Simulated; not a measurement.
In PBEsol in a plane-wave PAW code, Ti2AlC in the hexagonal phase (P6_3/mmc; Ti on 4f, Al on 2d, C on 2a) relaxes to a = 3.037 Å, c = 13.631 Å. C has 6 nearest neighbours from 2.09 Å (octahedral). Against the elements it lies at -73 kJ/mol of atoms, with no fitted shifts.

Electronic character: metallic (no gap).

An equation-of-state fit gives a bulk modulus of 145 GPa. The relaxed-ion elastic constants in GPa are C11 = 317, C12 = 65.8, C13 = 65.7, C33 = 283, C44 = 117. The elastic constants imply a Debye temperature near 741 K. The highest mode at Γ lies at 664 cm⁻¹.

The workflow started from a Materials Project entry (that database holds measured and hypothetical structures alike); the Crystallography Open Database copy checked does not list it. Whether it is the stable phase at ambient conditions was not checked. Symmetry was held in the PBEsol relaxation; whether a distortion lowers the energy is not shown. No spin polarisation was allowed. As this level gives no gap, shear constants depend on the k-mesh and smearing (Fermi–Dirac, 0.1 eV here). As this level gives no gap, phonon frequencies hold no LO–TO term and depend on the k-mesh and smearing (Fermi–Dirac, 0.1 eV here). The references are the lowest solids computed at this level, not always the standard phases.

Potentials: the earlier of the program's two PAW sets. The files were generated under PBE; for other functionals the program regenerates the frozen cores, and for LDA and PBEsol the local potential too.
